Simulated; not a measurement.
**AcP (WC-type structure)**

The computed numbers are results of r²SCAN, scalar-relativistic (no spin polarisation) in a plane-wave PAW code at 600 eV, 10×10×10 k-mesh, Gaussian smearing of 0.05 eV. The datasets are the program's generated set soft_2.

```xyz
2
Lattice="4.2838 0.0000 0.0000 -2.1419 3.7099 0.0000 0.0000 0.0000 3.9233" Properties=species:S:1:pos:R:3 pbc="T T T"
Ac    0.0000    0.0000    0.0000
P     2.1419    1.2366    1.9617
```

The start was a prototype's sites filled with these elements, not a measured cell.

The cell has space group P-6m2 (read at 0.01 Å). In it the stress is 0.10, 0.10, 0.03, 0.00, 0.00, 0.00 GPa and the largest force component 0.000 eV/Å. Each change below starts from this cell, without further relaxation. Stress is in GPa, positive in compression, in the order xx, yy, zz, yz, xz, xy; energies are counted from the cell above.

**Question.** What happens when atom 1 (Ac) is moved by 0.02 Å along x?

**Answer.** The energy changes by 0.6 meV per cell, and the force on it along the shift is -0.062 eV/Å (−F/u = 3.09 eV/Å²). Stress: 0.10, 0.10, 0.04, 0.00, 0.00, 0.11.
```
atom  Fx (eV/Å)      Fy     Fz
 Ac1     -0.062  -0.001  0.000
  P2      0.062   0.001  0.000
```

**Question.** What stress follows from an engineering strain of 2 % in xz, atoms carried along?

**Answer.** 0.13, 0.12, 0.05, 0.00, -0.24, 0.00 GPa; the energy changes by 0.9 meV per cell.
The change of the stress over the strain gives a clamped-atom stiffness of about 11.9 GPa for this component.

**Question.** All atoms and the cell are disturbed at random:
```xyz
2
Lattice="4.2294 -0.0361 -0.0038 -2.1460 3.7277 0.0050 -0.0035 0.0032 3.8993" Properties=species:S:1:pos:R:3 pbc="T T T"
Ac    0.0070    0.0160   -0.0424
P     2.0955    1.2041    1.9912
```
Give the energy change, the stress and the forces.

**Answer.** 17.0 meV per cell; stress 2.06, 0.84, 1.52, -0.14, -0.07, 0.60 GPa. The gap on the mesh goes from 0.10 eV (close to the smearing width) to 0.48 eV.
```tsv
atom	Fx (eV/Å)	Fy	Fz
Ac1	-0.097	-0.144	0.165
P2	0.097	0.144	-0.165
```

These numbers lack spin–orbit coupling.

Timing: 4 timed runs behind this (r2SCAN single point; inputs of 2 atoms) needed 87 s to 2.4 min of wall time each, on 2 threads of Arm Neoverse N1. Launch command: `dft run input.yaml --threads 2 --pin off --max-ram 3072MiB --backend cpu --events-out ev --progress --plain --runs-dir out`. The hosts were shared, so the times are rough. The program was a development build.
